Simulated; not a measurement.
A run. Input:

Input:
```yaml
crystal:
  lattice:
    - [-2.9656985381, 2.9656985381, 1.614335126]
    - [2.9656985381, -2.9656985381, 1.614335126]
    - [2.9656985381, 2.9656985381, -1.614335126]
  atoms:
    - { symbol: Sn, position: [0.75, 0.25, 0.5] }
    - { symbol: Sn, position: [0.0, 0.0, 0.0] }
kpoints:
  mp_grid: { grid: [14, 14, 14] }
basis: { xc_grid: 2 }
hamiltonian:
  xc: pbe
  pseudopotentials: { kind: paw }
scf:
  occupations: { method: gaussian, width: 0.1 }
relax:
  f_tol: 0.01
  max_steps: 60
  cell: { stress_tol: 0.008 }
output: { eigenvalues: true }
```

Output (shortened):

```
Pseudopotential: Sn, paw, valence charge 14
Functional definition: PBE
Crystal: 2 atoms, lattice volume = 56.795 Å³
Basis set: ecut = 420 eV, 1129 PW (Γ), exchange–correlation on 64×64×64 points (8 copies of the dense FFT grid, shifted against one another)
Bands: 18, of which v1, the nominal top of the filled ones, is band 14 counted from 1 (13 counted from 0)
Symmetry: 16 space group operations
Space group: I41/amd (ITA 141), of the structure as read, at distance tolerance 3.8e-5 Å
k-points: 244 of 2744
SCF iter   1: F=—  HF=-12048.341983 eV  |F-HF|=—  |Δ(HF+E_count)|=         —  Δρ=9.36e-4  dr2=3.42e-4  ethr=1.77e-3  ⟨swp⟩=5.6  Hψ=21903  notcnv=0
preconditioner: auto → Kerker (q_TF=auto, 2.425 Å⁻¹)
SCF iter   2: F=—  HF=-12048.340676 eV  |F-HF|=—  |Δ(HF+E_count)|=   1.31e-3  Δρ=5.81e-4  dr2=1.57e-4  ethr=1.22e-6  ⟨swp⟩=2.2  Hψ=9759  notcnv=0
SCF iter   3: F=—  HF=-12048.340723 eV  |F-HF|=—  |Δ(HF+E_count)|=   4.75e-5  Δρ=2.54e-4  dr2=2.51e-5  ethr=5.60e-7  ⟨swp⟩=2.0  Hψ=7786  notcnv=0
SCF iter   4: F=—  HF=-12048.340727 eV  |F-HF|=—  |Δ(HF+E_count)|=   3.91e-6  Δρ=1.11e-4  dr2=4.65e-6  ethr=8.95e-8  ⟨swp⟩=2.0  Hψ=5344  notcnv=0
SCF iter   5: F=—  HF=-12048.340723 eV  |F-HF|=—  |Δ(HF+E_count)|=   3.67e-6  Δρ=1.78e-5  dr2=1.30e-7  ethr=1.66e-8  ⟨swp⟩=2.0  Hψ=7784  notcnv=0
SCF iter   6: F=-12048.340723 eV  HF=-12048.340723 eV  |F-HF|=4.37e-11  |Δ(HF+E_count)|=   1.37e-8  Δρ=1.76e-6  dr2=1.04e-9  ethr=3.57e-10  ⟨swp⟩=5.9  Hψ=19735  notcnv=0
SCF 1 converged in 6 iterations: F = -12048.340723 eV  dr2 = 1.04e-9
relax step   1: F+E_penalty+E_count = -12048.34072341 eV  Δ(F+E_penalty+E_count) = +0.000e0 eV  max|allowed force component| = 8.674e-19 eV/Å  Δτ_max = 0.0000 Å  P = +0.018 GPa  Ω = 56.795 Å³  (6 SCF iters, dr2 threshold 1.00e-7 eV, accepted)
Crystal: 2 atoms, lattice volume = 56.820 Å³
iter 1 solved again at ethr=1.51e-9 eV; its pass at ethr=3.10e-3 eV (dr2=4.22e-7 eV) is discarded
SCF iter   1: F=—  HF=-12048.340745 eV  |F-HF|=—  |Δ(HF+E_count)|=         —  Δρ=2.94e-5  dr2=7.12e-7  ethr=1.51e-9  ⟨swp⟩=3.0  Hψ=26774  notcnv=0
preconditioner: auto → Kerker (q_TF=auto, 2.425 Å⁻¹)
SCF iter   2: F=—  HF=-12048.340745 eV  |F-HF|=—  |Δ(HF+E_count)|=   2.85e-7  Δρ=1.97e-5  dr2=3.32e-7  ethr=1.51e-9  ⟨swp⟩=1.0  Hψ=4392  notcnv=0
SCF iter   3: F=-12048.340745 eV  HF=-12048.340745 eV  |F-HF|=9.42e-10  |Δ(HF+E_count)|=   8.20e-8  Δρ=1.96e-6  dr2=2.42e-9  ethr=7.16e-11  ⟨swp⟩=4.2  Hψ=20271  notcnv=0
SCF 2 converged in 3 iterations: F = -12048.340745 eV  dr2 = 2.42e-9
relax step   2: F+E_penalty+E_count = -12048.34074475 eV  Δ(F+E_penalty+E_count) = -2.134e-5 eV  max|allowed force component| = 2.602e-18 eV/Å  Δτ_max = 0.0000 Å  P = -0.003 GPa  Ω = 56.820 Å³  energy of the carried Pulay correction = -4.916e-6 eV  (3 SCF …
Crystal: 2 atoms, lattice volume = 56.758 Å³
Basis set: ecut = 420 eV, 1125 PW (Γ), exchange–correlation on 64×64×64 points (8 copies of the dense FFT grid, shifted against one another)
iter 1 solved again at ethr=1.50e-8 eV; its pass at ethr=3.10e-3 eV (dr2=4.19e-6 eV) is discarded
SCF iter   1: F=—  HF=-12048.340767 eV  |F-HF|=—  |Δ(HF+E_count)|=         —  Δρ=1.15e-4  dr2=9.96e-6  ethr=1.50e-8  ⟨swp⟩=3.0  Hψ=26554  notcnv=0
preconditioner: auto → Kerker (q_TF=auto, 2.425 Å⁻¹)
SCF iter   2: F=—  HF=-12048.340767 eV  |F-HF|=—  |Δ(HF+E_count)|=   7.39e-7  Δρ=7.73e-5  dr2=4.57e-6  ethr=1.50e-8  ⟨swp⟩=1.0  Hψ=4392  notcnv=0
SCF iter   3: F=—  HF=-12048.340765 eV  |F-HF|=—  |Δ(HF+E_count)|=   1.05e-6  Δρ=7.98e-6  dr2=3.66e-8  ethr=1.37e-8  ⟨swp⟩=2.0  Hψ=5366  notcnv=0
SCF iter   4: F=-12048.340765 eV  HF=-12048.340765 eV  |F-HF|=2.64e-9  |Δ(HF+E_count)|=   1.76e-9  Δρ=3.19e-6  dr2=5.45e-9  ethr=1.75e-11  ⟨swp⟩=5.8  Hψ=19560  notcnv=0
SCF 3 converged in 4 iterations: F = -12048.340765 eV  dr2 = 5.45e-9
relax step   3: F+E_penalty+E_count = -12048.34076546 eV  Δ(F+E_penalty+E_count) = -2.071e-5 eV  max|allowed force component| = 9.541e-18 eV/Å  Δτ_max = 0.0000 Å  P = +0.052 GPa  Ω = 56.758 Å³  energy of the carried Pulay correction = +6.051e-6 eV  (4 SCF …
Crystal: 2 atoms, lattice volume = 56.832 Å³
iter 1 solved again at ethr=8.16e-9 eV; its pass at ethr=3.10e-3 eV (dr2=2.28e-6 eV) is discarded
SCF iter   1: F=—  HF=-12048.340766 eV  |F-HF|=—  |Δ(HF+E_count)|=         —  Δρ=4.83e-5  dr2=1.27e-6  ethr=8.16e-9  ⟨swp⟩=3.0  Hψ=26445  notcnv=0
preconditioner: auto → Kerker (q_TF=auto, 2.425 Å⁻¹)
SCF iter   2: F=—  HF=-12048.340766 eV  |F-HF|=—  |Δ(HF+E_count)|=   3.63e-7  Δρ=3.22e-5  dr2=5.66e-7  ethr=4.54e-9  ⟨swp⟩=1.0  Hψ=4392  notcnv=0
SCF iter   3: F=—  HF=-12048.340766 eV  |F-HF|=—  |Δ(HF+E_count)|=   2.36e-8  Δρ=4.13e-6  dr2=1.03e-8  ethr=2.02e-9  ⟨swp⟩=1.9  Hψ=4866  notcnv=0
SCF iter   4: F=-12048.340766 eV  HF=-12048.340766 eV  |F-HF|=9.64e-11  |Δ(HF+E_count)|=  7.24e-10  Δρ=1.37e-6  dr2=1.17e-9  ethr=3.69e-11  ⟨swp⟩=5.1  Hψ=16833  notcnv=0
SCF 4 converged in 4 iterations: F = -12048.340766 eV  dr2 = 1.17e-9
relax step   4: F+E_penalty+E_count = -12048.34076641 eV  Δ(F+E_penalty+E_count) = -9.509e-7 eV  max|allowed force component| = 3.469e-18 eV/Å  Δτ_max = 0.0000 Å  P = -0.011 GPa  Ω = 56.832 Å³  energy of the carried Pulay correction = -7.605e-6 eV  (4 SCF …
Crystal: 2 atoms, lattice volume = 56.818 Å³
iter 1 solved again at ethr=2.35e-10 eV; its pass at ethr=3.10e-3 eV (dr2=6.58e-8 eV) is discarded
SCF iter   1: F=—  HF=-12048.340769 eV  |F-HF|=—  |Δ(HF+E_count)|=         —  Δρ=5.39e-6  dr2=1.35e-8  ethr=2.35e-10  ⟨swp⟩=3.0  Hψ=26283  notcnv=0
preconditioner: auto → Kerker (q_TF=auto, 2.425 Å⁻¹)
SCF iter   2: F=—  HF=-12048.340769 eV  |F-HF|=—  |Δ(HF+E_count)|=   4.05e-7  Δρ=3.59e-6  dr2=5.97e-9  ethr=4.82e-11  ⟨swp⟩=1.2  Hψ=4443  notcnv=0
SCF iter   3: F=-12048.340769 eV  HF=-12048.340769 eV  |F-HF|=2.36e-11  |Δ(HF+E_count)|=  2.07e-10  Δρ=6.00e-7  dr2=2.67e-10  ethr=1.49e-12  ⟨swp⟩=3.9  Hψ=17266  notcnv=0
SCF 5 converged in 3 iterations: F = -12048.340769 eV  dr2 = 2.67e-10
relax step   5: F+E_penalty+E_count = -12048.34076946 eV  Δ(F+E_penalty+E_count) = -3.048e-6 eV  max|allowed force component| = 3.469e-18 eV/Å  Δτ_max = 0.0000 Å  P = +0.000 GPa  Ω = 56.818 Å³  energy of the carried Pulay correction = -5.058e-6 eV  (3 SCF …
Crystal: 2 atoms, lattice volume = 56.818 Å³
iter 1 solved again at ethr=1.16e-7 eV; its pass at ethr=3.10e-3 eV (dr2=3.26e-5 eV) is discarded
SCF iter   1: F=—  HF=-12048.340774 eV  |F-HF|=—  |Δ(HF+E_count)|=         —  Δρ=2.91e-6  dr2=1.12e-9  ethr=1.16e-7  ⟨swp⟩=2.8  Hψ=32502  notcnv=0
preconditioner: auto → Kerker (q_TF=auto, 2.425 Å⁻¹)
SCF iter   2: F=—  HF=-12048.340774 eV  |F-HF|=—  |Δ(HF+E_count)|=   8.34e-8  Δρ=1.55e-6  dr2=3.03e-10  ethr=4.01e-12  ⟨swp⟩=3.8  Hψ=11347  notcnv=0
SCF iter   3: F=—  HF=-12048.340774 eV  |F-HF|=—  |Δ(HF+E_count)|=  5.48e-10  Δρ=7.39e-7  dr2=9.07e-11  ethr=1.08e-12  ⟨swp⟩=2.5  Hψ=6868  notcnv=0
SCF iter   4: F=—  HF=-12048.340774 eV  |F-HF|=—  |Δ(HF+E_count)|=  1.53e-10  Δρ=9.82e-8  dr2=5.88e-12  ethr=3.24e-13 (applied; sched 1.00e-12)  ⟨swp⟩=2.6  Hψ=7775  notcnv=0
SCF iter   5: F=-12048.340774 eV  HF=-12048.340774 eV  |F-HF|=1.82e-12  |Δ(HF+E_count)|=  3.64e-12  Δρ=1.56e-8  dr2=1.86e-13  ethr=1.00e-12  ⟨swp⟩=4.0  Hψ=19214  notcnv=0
SCF 6 converged in 5 iterations: F = -12048.340774 eV  dr2 = 1.86e-13
relax step   6: F+E_penalty+E_count = -12048.34077446 eV  Δ(F+E_penalty+E_count) = -5.002e-6 eV  max|allowed force component| = 6.939e-18 eV/Å  Δτ_max = 0.0000 Å  P = +0.000 GPa  Ω = 56.818 Å³  stress off target by 2.22e-4 GPa  SCF on the basis re-selected at …
basis re-selected at this cell: Δ(F+E_penalty+E_count) = -5.002e-6 eV, ΔP = +0.000 GPa vs the last step
the relaxation is at rest under the 16 symmetry operations that the run kept from its start: a minimum is not shown …
SCF converged after 5 iterations
Stability not checked: this state was not tested for a lower state beside it, because too few of the mixer's solves of this state at the end of the SCF gave a …
Free energy (F): -12048.340774 eV
Harris-Foulkes:  -12048.340774 eV  (|F-HF|=1.82e-12)
Internal energy: -12048.334145 eV  (E = F + TS)
E sigma→0 (E₀):  -12048.337460 eV
Entropy (-TS):   -0.006629 eV (-3.315 meV/atom)
Fermi energy:    10.059762 eV
--- Per-component energies (eV) ---
  E_band       = -181.342572
  E_kinetic    = 372.260209
  E_local      = -1762.713858  (includes V_loc(G=0)·N_el)
  E_nonlocal   = -64.871287
  E_hartree    = 1087.661471
  E_xc         = -764.829585
  E_vxc        = -191.656100  (∫ρ·V_xc dr)
  E_paw        = -8272.078151  (= ΣΔE_a)
  E_vpaw       = -709.684457  (= ΣTr[D̂ρ^β])
  E_aug_tail   = -0.000001  (compensation charges beyond the density's cutoff)
  E_ewald      = -2643.762944
  E_smearing   = -0.006629  (= −TS)
  E_closure    = 0.000000  (closes the sum)
  Σ components = -12048.340774   (vs F -12048.340774, Δ=0.00e0)
  [band-id]    e_kinetic+e_local+e_nonlocal+2·e_hartree+e_vxc+e_vpaw+e_augmentation_tail = -181.342553   (vs E_band -181.342572, Δ=1.84e-5)
--- Forces (eV/Å), atoms counted from 1 ---
  atom   1  Sn     0.00000000     0.00000000     0.00000000
  atom   2  Sn     0.00000000     0.00000000     0.00000000
  max |Σ_I F_I| component: 1.04e-17 eV/Å
--- Stress (GPa, compression-positive) ---
        0.000056       0.000000       0.000000
        0.000000       0.000056       0.000000
        0.000000       0.000000       0.000222
  P = ⅓ Tr σ = 0.0001 GPa (0.001 kbar)
--- Band table (eV; the first three rows and the last of 244) ---
  k-point 0: bands = ["-11.5321", "-11.4545", "-11.4193", "-11.4046", "-11.2807", "-11.2807", "-11.2708", "-11.2708", "-11.1940", "-11.0957", "-0.7316", "6.3328", "8.2203", "8.2203", "13.1190", "16.0901", "16.0901", "16.5626"]
  k-point 1: bands = ["-11.5283", "-11.4553", "-11.4162", "-11.4072", "-11.2825", "-11.2784", "-11.2697", "-11.2693", "-11.1963", "-11.0995", "-0.6873", "5.9715", "8.2726", "8.4984", "13.3254", "15.6161", "15.8312", "16.6029"]
  k-point 2: bands = ["-11.5173", "-11.4571", "-11.4143", "-11.4070", "-11.2880", "-11.2725", "-11.2669", "-11.2651", "-11.2027", "-11.1104", "-0.5545", "5.2284", "8.4291", "9.0096", "13.9266", "14.7966", "15.2091", "16.4523"]
  k-point 243: bands = ["-11.4668", "-11.4668", "-11.2941", "-11.2941", "-11.2898", "-11.2898", "-11.2783", "-11.2783", "-11.2669", "-11.2669", "2.6500", "2.6500", "5.5185", "5.5185", "14.9010", "14.9010", "19.0559", "19.0559"]
--- Relaxed structure (5 steps of the walk, 5 accepted, 1 SCFs on fresh bases) ---
  F+E_penalty+E_count = -12048.34077446 eV   max|allowed force component| = 6.939e-18 eV/Å   (the final SCF, on the basis selected at the relaxed cell)
  cell:  # Å, volume = 56.8182 Å³
    - [-2.9622920577607634, 2.9622920577607634, 1.6187187479801903]
    - [2.9622920577607634, -2.9622920577607634, 1.6187187479801903]
    - [2.9622920577607634, 2.9622920577607634, -1.6187187479801903]
  atoms:
    - { symbol: Sn, position: [0.75, 0.24999999999999997, 0.5] }
    - { symbol: Sn, position: [0.0, 0.0, 0.0] }
```

Cost: about 50 core-seconds (a rough figure) on shared cores.

Space group I4_1/amd (β-Sn type). The cell was relaxed with PBE under the symmetry of its start. Spin–orbit coupling is left out wherever it is not named.

Potentials: the later of the program's two PAW sets.

The program is a plane-wave DFT code.
